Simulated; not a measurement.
CaF2:
```yaml
crystal:
  lattice:
    - [5.92739, 0.00000, 0.00000]
    - [0.00000, 3.56292, 0.00000]
    - [0.00000, 0.00000, 6.97163]
  atoms:
    - { symbol: Ca, position: [0.24917, 0.25000, 0.88892] }
    - { symbol: Ca, position: [0.75083, 0.75000, 0.11108] }
    - { symbol: Ca, position: [0.25083, 0.75000, 0.38892] }
    - { symbol: Ca, position: [0.74917, 0.25000, 0.61108] }
    - { symbol: F, position: [0.47890, 0.25000, 0.16456] }
    - { symbol: F, position: [0.52110, 0.75000, 0.83544] }
    - { symbol: F, position: [0.02110, 0.75000, 0.66456] }
    - { symbol: F, position: [0.97890, 0.25000, 0.33544] }
    - { symbol: F, position: [0.64269, 0.75000, 0.42611] }
    - { symbol: F, position: [0.35731, 0.25000, 0.57389] }
    - { symbol: F, position: [0.85731, 0.25000, 0.92611] }
    - { symbol: F, position: [0.14269, 0.75000, 0.07389] }
```

Relaxed with r²SCAN. Special points in fractions of this cell's reciprocal vectors: Γ (0.000, 0.000, 0.000); X (0.500, 0.000, 0.000); S (0.500, 0.500, 0.000); Y (0.000, 0.500, 0.000); Z (0.000, 0.000, 0.500); U (0.500, 0.000, 0.500); R (0.500, 0.500, 0.500); T (0.000, 0.500, 0.500).

Question: List the band energies nearest the valence-band maximum at these points for plane-wave PAW r²SCAN.

Answer: In eV from the valence-band maximum; about four levels below and three above (degenerate sets whole), none deeper than 8.9 eV; points with the same levels are listed once.

```csv
k,below,above
Γ,-0.28 -0.08 -0.08 0.00,8.73 8.81 9.35
X,-0.33 -0.33 -0.12 -0.12,9.37 9.37 9.77 9.77
S,-0.26 -0.26 -0.26 -0.26,10.01 10.01 10.01 10.01
Y,-0.36 -0.36 -0.22 -0.22,9.71 9.71 10.08 10.08
Z,-0.26 -0.26 -0.16 -0.16,9.36 9.36 9.48 9.48
U,-0.33 -0.33 -0.17 -0.17,9.59 9.59 9.86 9.86
R,-0.24 -0.24 -0.24 -0.24,10.01 10.01 10.01 10.01
T,-0.32 -0.32 -0.23 -0.23,9.67 9.67 9.93 9.93
```

Space group Pnma. The first step of the workflow began from a Materials Project structure, measured or hypothetical; the Crystallography Open Database copy checked does not list it. It is not the phase usual at ambient conditions (space group No. 225). The cell was relaxed with r²SCAN under the symmetry of its start; whether a distortion lowers the energy is not shown.

Potentials: the later of the program's two PAW sets.
